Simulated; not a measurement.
**TiAl3-type AcOs3**

The computed numbers are results of PBEsol, scalar-relativistic (no spin polarisation) in a plane-wave PAW code at 600 eV, 10×10×10 k-mesh, Gaussian smearing of 0.05 eV; PAW files: the program's generated set soft_2.

```cif
data_structure
_symmetry_space_group_name_H-M 'I4/mmm'
_symmetry_Int_Tables_number 139
_cell_length_a 4.3991
_cell_length_b 4.3991
_cell_length_c 8.1887
_cell_angle_alpha 90.000
_cell_angle_beta 90.000
_cell_angle_gamma 90.000
_cell_volume 158.47
loop_
_atom_site_label
_atom_site_type_symbol
_atom_site_symmetry_multiplicity
_atom_site_Wyckoff_symbol
_atom_site_fract_x
_atom_site_fract_y
_atom_site_fract_z
_atom_site_occupancy
Ac1 Ac 2 a 0.00000 0.00000 0.00000 1
Os1 Os 2 b 0.50000 0.50000 0.00000 1
Os2 Os 4 d 0.00000 0.50000 0.25000 1
```

The start was a prototype's sites filled with these elements, not a measured cell.

The pressure at this geometry is -17.3 GPa.

Problem. Which orbitals carry the states at the Fermi level, and how many states are there?

Solution. Within 0.1 eV of it: Os 5d 82 %, Ac 6d 8 % (shares among the projected shells; no valence p shell of Os is among them; no valence p shell of Ac is among them). The density of states at the Fermi level is about 7.5 states/eV per cell, averaged over 0.3 eV.

Density of states (tetrahedra, averaged over 0.3 eV; states/eV per cell of 4 atoms; energy in eV from the Fermi level; projections on Löwdin-orthogonalised atomic orbitals, summed over sites):

```tsv
E	total	Os 5d	Ac 6d	Os 6s	Ac 5f	Ac 7s
-6.70	0.1	0.0	0.0	0.1	0.0	0.0
-6.40	0.2	0.0	0.0	0.1	0.0	0.1
-6.10	0.2	0.0	0.0	0.1	0.0	0.1
-5.80	0.3	0.0	0.0	0.2	0.0	0.1
-5.50	0.4	0.0	0.0	0.2	0.0	0.1
-5.20	0.8	0.2	0.1	0.3	0.0	0.1
-4.90	2.5	0.8	0.6	0.7	0.0	0.1
-4.60	2.9	1.2	0.7	0.8	0.1	0.1
-4.30	3.3	1.6	0.8	0.6	0.1	0.1
-4.00	3.8	2.2	0.8	0.5	0.1	0.1
-3.70	4.6	3.2	0.7	0.4	0.1	0.1
-3.40	5.4	4.1	0.6	0.3	0.2	0.2
-3.10	5.3	4.2	0.4	0.1	0.2	0.2
-2.80	6.2	4.9	0.6	0.1	0.2	0.1
-2.50	5.7	4.7	0.4	0.1	0.2	0.1
-2.20	4.2	3.4	0.4	0.1	0.1	0.1
-1.90	6.3	5.0	0.6	0.2	0.2	0.1
-1.60	6.6	5.5	0.4	0.2	0.2	0.1
-1.30	7.3	6.2	0.4	0.2	0.2	0.1
-1.00	5.9	5.1	0.3	0.1	0.2	0.1
-0.70	5.7	4.9	0.3	0.1	0.1	0.0
-0.40	6.0	5.0	0.4	0.2	0.2	0.1
-0.10	7.2	5.9	0.6	0.2	0.2	0.1
0.20	6.3	5.1	0.5	0.2	0.2	0.1
0.50	4.2	3.2	0.5	0.1	0.1	0.1
0.80	3.7	3.0	0.3	0.1	0.1	0.0
1.10	4.1	3.4	0.3	0.2	0.1	0.0
1.40	3.2	2.4	0.3	0.3	0.1	0.0
1.70	1.4	0.8	0.2	0.2	0.1	0.0
2.00	1.2	0.5	0.3	0.2	0.1	0.0
2.30	1.2	0.4	0.3	0.2	0.1	0.0
2.60	2.5	1.1	0.6	0.5	0.2	0.0
2.90	2.8	1.0	0.7	0.5	0.2	0.0
3.20	2.9	0.9	1.0	0.4	0.3	0.1
3.50	2.0	0.5	0.8	0.2	0.3	0.0
3.80	1.5	0.4	0.5	0.2	0.3	0.0
4.10	1.7	0.3	0.5	0.2	0.4	0.0
```

With 69 valence electrons in the calculation's cell and no magnetic order, the bands, two electrons each, can't all be full or empty: band theory demands a metal. (Only strong correlation, outside this picture, could make a Mott insulator of it.)

Spin–orbit coupling, which matters for such heavy elements, is left out.

Time and hardware: the PBEsol single point behind this (4 atoms in its input) took 46 s (wall time) on 4 threads (processor not recorded). The program was a development build.
